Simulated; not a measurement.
Mo2TiC2O2 as a free-standing sheet: computed properties

Mo2TiC2O2:
```xyz
7
Lattice="2.9413 0.0000 0.0000 -1.4706 2.5472 0.0000 0.0000 0.0000 41.0000" Properties=species:S:1:pos:R:3 pbc="T T F"
O      1.4706     0.8491    16.7090
Mo     0.0000     1.6981    17.9066
C      1.4706     0.8491    19.2029
Ti     0.0000     0.0000    20.5000
C      0.0000     1.6981    21.7971
Mo     1.4706     0.8491    23.0934
O      0.0000     1.6981    24.2910
```
Free-standing layer in the xy plane with vacuum along z and no interaction between images.

Method: the unnamed program at the PBE level (PAW). Lattice and atoms are relaxed at this level; other levels are named.

**Structure**

- In-plane lattice = a = 2.941 Å
- Distance between the outermost nuclei = 7.58 Å

**Electronic structure**

- Electronic character: metallic
- Work function: 7.02 eV
- Gap with spin–orbit coupling: about 0.04 eV on the mesh and path

**Phonons**

- Highest zone-centre frequency: 764 cm⁻¹
- Dynamical stability at Γ: no clearly imaginary mode

Space group P-3m1 (ordered double-metal MXene-type). The layer was typed in or built on a layer type; whether it exists free-standing was not checked. The cell was relaxed with PBE under the symmetry of its start. No spin polarisation was allowed. No Hubbard U is applied. Without spin polarisation and U, an open-shell compound can come out a false metal. As this level gives no gap, phonon frequencies hold no LO–TO term and depend on the k-mesh and smearing (Fermi–Dirac, 0.1 eV here). Spin–orbit coupling is left out wherever it is not named.

Potentials: the later of the program's two PAW sets.
